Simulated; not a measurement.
ZnO:
```
ZnO
1.0
    0.00000     2.13370     2.13370
    2.13370     0.00000     2.13370
    2.13370     2.13370     0.00000
Zn O
1 1
Direct
  0.50000   0.50000   0.50000
  0.00000   0.00000   0.00000
```

Relaxed with r²SCAN. Special points in fractions of this cell's reciprocal vectors: Γ (0.000, 0.000, 0.000); X (0.500, 0.000, 0.500); U (0.625, 0.250, 0.625); K (0.375, 0.375, 0.750); L (0.500, 0.500, 0.500); W (0.500, 0.250, 0.750).

List the band energies nearest the valence-band maximum at these points for the unnamed program at the r²SCAN level (PAW).

In eV from the valence-band maximum; about four levels below and three above (degenerate sets whole), none deeper than 8.9 eV; … stands for higher levels left out; points with the same levels are listed once.

```json
[
 {"k": "Γ", "below": "-4.75 -4.75 -1.44 -1.44 -1.44", "above": "…"},
 {"k": "X", "below": "-4.43 -4.43 -4.12 -2.89 -2.89", "above": "…"},
 {"k": "U", "below": "-4.49 -3.76 -3.14 -1.49", "above": "…"},
 {"k": "L", "below": "-4.54 -4.54 -3.67 0.00 0.00", "above": "…"},
 {"k": "W", "below": "-4.23 -3.50 -3.50 -2.10", "above": "…"}
]
```

Space group Fm-3m (rock salt). This is a known high-pressure phase of the composition, computed here at zero pressure and temperature. The r²SCAN relaxation kept the symmetry of its start; whether a distortion lowers the energy is not shown.

Potentials: the later of the program's two PAW sets.
